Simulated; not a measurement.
CdTe:
```
CELL_PARAMETERS angstrom
      0.00000     2.99860     2.99860
      2.99860     0.00000     2.99860
      2.99860     2.99860     0.00000
ATOMIC_POSITIONS crystal
  Cd 0.00000 0.00000 0.00000
  Te 0.50000 0.50000 0.50000
```

Relaxed with PBEsol.

### Question
Decompose the optical modes at the zone centre into irreducible representations, and say which are infrared and Raman allowed.

### Answer
Point group m-3m: Γ_opt = T1u. Infrared: T1u. Raman: none.

### Question
Assign frequencies (DFPT, PBEsol (plane waves, PAW)).

### Answer
T1u 86 cm⁻¹.

Space group Fm-3m (rock salt). This is a known high-pressure phase of the composition, computed here at zero pressure and temperature. Symmetry was held in the PBEsol relaxation; of distortions, only those at the zone centre were tested. As this level gives no gap, phonon frequencies hold no LO–TO term and depend on the k-mesh and smearing (Fermi–Dirac, 0.1 eV here). Scalar-relativistic: spin–orbit coupling is off unless named, which matters more the heavier the elements.

Potentials: the later of the program's two PAW sets.
